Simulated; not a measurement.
ZnTe:
```
CELL_PARAMETERS angstrom
      4.36993     0.00000     0.00000
     -2.18497     3.78447     0.00000
      0.00000     0.00000    10.70138
ATOMIC_POSITIONS crystal
  Zn 0.66662 0.66659 0.69333
  Zn 0.33341 0.00003 0.02666
  Zn 0.99997 0.33338 0.36000
  Te 0.66656 0.66673 0.44333
  Te 0.33327 0.99983 0.77666
  Te 0.00017 0.33344 0.11000
```

Relaxed with PBE.

### Question
Which orbitals make up the states near the band edges in DFT-PBE with PAW potentials?

### Answer
Top 1 eV of the valence band: Te 5p 91 %. Bottom 1 eV of the conduction band: Zn 4s 52 %, Te 5p 25 %, Te 5s 13 %, outside the projected shells 9 %. Projections are on Löwdin-orthogonalised atomic valence shells; empty p or d shells of many metals are not among them.

### Question
Tabulate the density of states.

### Answer
States/eV per cell of 6 atoms, in 0.25 eV bins, energy from the valence-band maximum.

```
E (eV)  total  Zn 3d  Te 5p  Zn 4s
------  -----  -----  -----  -----
-7.85    0.00   0.00   0.00   0.00
-7.60    0.00   0.00   0.00   0.00
-7.35    0.00   0.00   0.00   0.00
-7.10    0.00   0.00   0.00   0.00
-6.85    9.01   8.60   0.37   0.03
-6.60   97.30  94.96   1.90   0.28
-6.35   13.69  12.84   0.15   0.19
-6.10    0.00   0.00   0.00   0.00
-5.85    0.00   0.00   0.00   0.00
-5.60    0.00   0.00   0.00   0.00
-5.35    0.00   0.00   0.00   0.00
-5.10    0.00   0.00   0.00   0.00
-4.85    1.46   0.03   0.92   0.46
-4.60    9.49   0.28   5.44   3.44
-4.35    3.77   0.18   2.15   1.17
-4.10    2.29   0.13   1.30   0.64
-3.85    1.57   0.10   0.89   0.40
-3.60    1.23   0.08   0.70   0.29
-3.35    0.95   0.06   0.54   0.21
-3.10    0.74   0.04   0.42   0.16
-2.85    2.64   0.10   2.24   0.15
-2.60    5.17   0.17   4.56   0.19
-2.35    4.00   0.12   3.49   0.17
-2.10    5.19   0.14   4.61   0.15
-1.85    6.39   0.17   5.74   0.14
-1.60    6.00   0.17   5.38   0.11
-1.35    5.37   0.16   4.82   0.08
-1.10    6.06   0.20   5.46   0.07
-0.85    4.74   0.16   4.28   0.04
-0.60    2.69   0.10   2.45   0.02
-0.35    1.71   0.07   1.56   0.01
-0.10    0.55   0.02   0.51   0.00
0.15     0.00   0.00   0.00   0.00
0.40     0.00   0.00   0.00   0.00
0.65     0.00   0.00   0.00   0.00
0.90     0.00   0.00   0.00   0.00
1.15     0.00   0.00   0.00   0.00
1.40     0.02   0.00   0.00   0.01
1.65     0.06   0.00   0.01   0.03
1.90     0.34   0.00   0.09   0.17
2.15     1.27   0.00   0.35   0.62
2.40     2.51   0.01   0.72   1.08
2.65     4.42   0.01   1.26   1.60
2.90     7.00   0.02   1.97   2.34
3.15     5.08   0.01   1.40   1.68
3.40     3.08   0.01   0.78   0.94
3.65     2.66   0.00   0.55   0.69
3.90     2.65   0.00   0.38   0.51
4.15     2.07   0.00   0.20   0.25
4.40     3.02   0.00   0.22   0.23
4.65     5.03   0.00   0.30   0.25
4.90     7.39   0.01   0.49   0.38
5.15     3.78   0.00   0.24   0.16
5.40     4.24   0.00   0.26   0.17
5.65     5.87   0.01   0.27   0.15
5.90     5.41   0.01   0.23   0.14
```

Space group F-43m (zinc blende). The cell was relaxed with PBE under the symmetry of its start. Scalar-relativistic: spin–orbit coupling is off unless named, which matters more the heavier the elements.

Potentials: the later of the program's two PAW sets.
